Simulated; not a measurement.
AlWB (space group Cmcm)

```
AlWB
1.0
    1.59698    -6.95717     0.00000
    1.59698     6.95717     0.00000
    0.00000     0.00000     3.10063
Al B W
2 2 2
Direct
  0.69970   0.30030   0.25000
  0.30030   0.69970   0.75000
  0.53428   0.46572   0.25000
  0.46572   0.53428   0.75000
  0.08995   0.91005   0.75000
  0.91005   0.08995   0.25000
```

The slice is a (110) plane (indices of the conventional cell) through the point (0.534, 0.466, 0.250) (fractional), spanned by u = [001] and v = [100] in vectors of this cell: u (3.10 Å) and v (7.14 Å, at 90° to u). It covers one period; positions are fractions (u, v).

Level of theory: PBEsol (plane waves to 420 eV, PAW, scalar-relativistic). k mesh 15×15×15. Near the nuclei the fields are pseudised (PAW); where an atom keeps semicore shells as valence, they peak there. AlWB is run without spin polarisation. AlWB was relaxed with its symmetry unable to fall. Spin-orbit coupling is left out, though W is heavy.

Sketch the electrostatic potential energy of an electron, from the cell's mean on this plane as a map.


```
|xxx  xxx  xx|
|xxx xxxxx xx|
|x . xxxxx . |
|=+= xxxxx =+|
|+*+:xxxxx:+*|
|-=+= xxx =+=|
|.:=++=-=++=:|
| .=*******=.|
|::=++===++=:|
|==+=:   :=+=|
|##*-     -*#|
|@%*: xxx :*%|
|@@#: xxx :#@|
|@%#-     -#%|
|+++=:   :=++|
|  :=+===+=: |
|x  .+#%#+.  |
|xxx +%@%+ xx|
|xxx +%@%+ xx|
|xxx +%@%+ xx|
|xx  *%@%*  x|
|   =*#%#*=  |
|:-+*#####*+-|
|=+*###*###*+|
|x =*##*##*= |
|xxx=#####=xx|
|xxx *###* xx|
|xxxx=====xxx|
```
Scale: ten equal steps from 3.00 (start of ' ') to 11.22 (end of '@'), in the order ' .:-=+*#%@'. Values: electrostatic potential energy of an electron, from the cell's mean, in eV. The map has 12 points along u (one character each, u = 0 at the left) and 28 along v (v = 0 in the bottom row). Points within 0.8 Å of a nucleus are blanked (x), as the pseudised field means little there. Values under 3 eV are set to 3. The zero, the cell's mean, hangs on the PAW cores.
